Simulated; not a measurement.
ethylene glycol on a (100) slab of ZrC (Fm-3m (No. 225)), 3 planes, outer planes ZrC (top) and ZrC (bottom), 1 a cell of 43.7 Å², relaxed and still whole (its atoms last):

```yaml
crystal:
  lattice:
    - [6.60854, 0.00000, 0.00000]
    - [0.00000, 6.60854, 0.00000]
    - [0.00000, 0.00000, 25.11074]
  atoms:
    - { symbol: Zr, position: [0.50000, 0.50000, 0.31859] }
    - { symbol: Zr, position: [0.50000, 0.00000, 0.31859] }
    - { symbol: Zr, position: [0.00000, 0.50000, 0.31859] }
    - { symbol: Zr, position: [0.00000, 0.00000, 0.31859] }
    - { symbol: C, position: [0.25000, 0.25000, 0.31859] }
    - { symbol: C, position: [0.25000, 0.75000, 0.31859] }
    - { symbol: C, position: [0.75000, 0.25000, 0.31859] }
    - { symbol: C, position: [0.75000, 0.75000, 0.31859] }
    - { symbol: Zr, position: [0.75018, 0.74860, 0.40933] }
    - { symbol: Zr, position: [0.74966, 0.25148, 0.40939] }
    - { symbol: Zr, position: [0.25037, 0.74850, 0.40942] }
    - { symbol: Zr, position: [0.25052, 0.25155, 0.40938] }
    - { symbol: C, position: [0.50018, 0.50033, 0.40909] }
    - { symbol: C, position: [0.50022, 0.00005, 0.40892] }
    - { symbol: C, position: [0.00014, 0.50004, 0.40868] }
    - { symbol: C, position: [0.99982, 0.99986, 0.40876] }
    - { symbol: Zr, position: [0.00000, 0.00062, 0.49796] }
    - { symbol: Zr, position: [0.99986, 0.49811, 0.50059] }
    - { symbol: Zr, position: [0.50013, 0.00003, 0.49842] }
    - { symbol: Zr, position: [0.50098, 0.50226, 0.50167] }
    - { symbol: C, position: [0.74900, 0.75054, 0.50346] }
    - { symbol: C, position: [0.74992, 0.24930, 0.50052] }
    - { symbol: C, position: [0.25051, 0.75250, 0.50032] }
    - { symbol: C, position: [0.24739, 0.24667, 0.50209] }
    - { symbol: O, position: [0.97710, 0.55836, 0.59745] }
    - { symbol: C, position: [0.13842, 0.65510, 0.62643] }
    - { symbol: C, position: [0.29843, 0.49974, 0.64050] }
    - { symbol: O, position: [0.40317, 0.41443, 0.59603] }
    - { symbol: H, position: [0.87676, 0.66090, 0.58566] }
    - { symbol: H, position: [0.20602, 0.77505, 0.60159] }
    - { symbol: H, position: [0.07822, 0.72013, 0.66366] }
    - { symbol: H, position: [0.41336, 0.57438, 0.66536] }
    - { symbol: H, position: [0.22996, 0.37674, 0.66411] }
    - { symbol: H, position: [0.30972, 0.32633, 0.57408] }
```

Theory: DFT PBE+D3(BJ), scalar-relativistic, plane waves, PAW. Cutoff 420 eV; k points 3×3×1 on the computed 34-atom cell (Γ-centred); Gaussian smearing, width 0.10 eV; no spin polarisation. A dipole correction removes the field between periodic images along c.

It binds with 1.37 eV a molecule against the clean slab and the free molecule (no zero-point or thermal terms); its shortest contact is H–C 1.93 Å. Take first-order desorption with no barrier to adsorption, no reaction on the face and an assumed prefactor of 10^13 s⁻¹.

Problem. How long does a molecule stay at 573 K?

Solution. τ = ν⁻¹·exp(E/k_BT) with k_BT = 0.0494 eV: E/k_BT = 27.7, so τ ≈ 1×10^-1 s. It leaves within a purge of seconds.

Problem. Where does its peak lie in a desorption experiment heated at 1 K/s?

Solution. The peak obeys E/(k_B·T_p²) = (ν/β)·exp(−E/k_BT_p). Solving gives T_p ≈ 487 K (E/k_BT_p = 32.6). An error of 0.1 eV in E moves it by about 36 K, and larger molecules have larger prefactors, which lowers it.

Problem. Is this physisorption or chemisorption?

Solution. The tightest contact, O–Zr 2.47 Å, is 1.02 times the sum of covalent radii, and deformation and lateral interaction add up to +0.14 eV. This is chemisorption.

The molecule may also break up before it leaves, which wasn't tried.

Wall times, where recorded: PBE+D3(BJ) cell relaxation (2 atoms), 3.3 s; PBE+D3(BJ) single point (3 runs, 10 to 34 atoms), 4 to 22 s each; PBE+D3(BJ) relaxation (4 runs, 10 to 34 atoms), 35 s to 21 min each. They ran on 4 threads of various Arm Neoverse and Intel Xeon processors. Launch command of the longest: `dft run input.yaml --threads 4 --pin off --max-ram 10240MiB --backend cpu --events-out ev --progress --plain --runs-dir out`. This isn't a like-for-like benchmark. The hosts were shared, and the program was a development build.
